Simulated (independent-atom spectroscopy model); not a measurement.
X-ray reflectivity of Nb / Ta / SiC / Si

Simulated: specular X-ray reflectivity by Parratt recursion with Névot-Croce roughness and Henke factors; no beam divergence or background; θ is the grazing angle of incidence, not 2θ. Photon energy 6930.3 eV; layers from the top.

```
layer  density (g/cm³)  thickness (nm)  roughness of its top (nm)
   Nb             7.46            15.9                       0.14
   Ta            16.23            8.79                       0.43
  SiC             2.99            19.1                       0.57
   Si             2.33       substrate                       0.69
```

(θ (°), log₁₀ R): (0.080, -0.01), (0.110, -0.02), (0.140, -0.02), (0.170, -0.03), (0.200, -0.04), (0.230, -0.04), (0.260, -0.05), (0.290, -0.06), (0.320, -0.07), (0.350, -0.09), (0.380, -0.12), (0.410, -0.16), (0.440, -0.26), (0.470, -0.59), (0.500, -2.05), (0.530, -0.61), (0.560, -0.45), (0.590, -0.55), (0.620, -0.87), (0.650, -1.45), (0.680, -1.37), (0.710, -1.18), (0.740, -1.25), (0.770, -1.55), (0.800, -2.10), (0.830, -2.22), (0.860, -1.96), (0.890, -2.02), (0.920, -2.47), (0.950, -3.33), (0.980, -2.42), (1.010, -1.99), (1.040, -1.83), (1.070, -1.85), (1.100, -2.04), (1.130, -2.49), (1.160, -3.52), (1.190, -3.52), (1.220, -2.89), (1.250, -2.74)

The reflectivity stays below one half from 0.47° on. Away from its ends the grid shows 5 minima deeper than 0.02 in log₁₀ R, and log₁₀ R is -2.7 at 1.25°. Above the critical angle this step would barely resolve the fastest fringes.
